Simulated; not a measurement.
Crystals of one structure type (zinc blende), relaxed and computed with an electronic-structure code at the PBEsol level (PAW); HSE06 gaps on those cells.

| crystal | a (Å) | gap (eV) | Θ_D (K) | ε∞ | G_Hill (GPa) | HSE06 gap (eV) |
|---|---|---|---|---|---|---|
| BeSe | 5.129 | 2.47 | 453 | 6.11 | 53.9 | 3.45 |
| ZnSe | 5.634 | 1.24 | 274 | 7.44 | 28.9 | 2.50 |
| CdS | 5.824 | 1.01 | 220 | 6.43 | 17.7 | 2.17 |
| CdSe | (withheld) | (withheld) | (withheld) | (withheld) | (withheld) | (withheld) |

### Question
Complete the blanks.

### Answer

- CdSe, a (Å): 6.082
- CdSe, gap (eV): 0.48
- CdSe, Θ_D (K): 182
- CdSe, ε∞: 8.25
- CdSe, G_Hill (GPa): 15.5
- CdSe, HSE06 gap (eV): 1.55

All cells were relaxed under the symmetry of their starts (and spin orders); stability against distortions was not tested throughout. Spin–orbit coupling is left out wherever it is not named.

Potentials: the later of the program's two PAW sets.
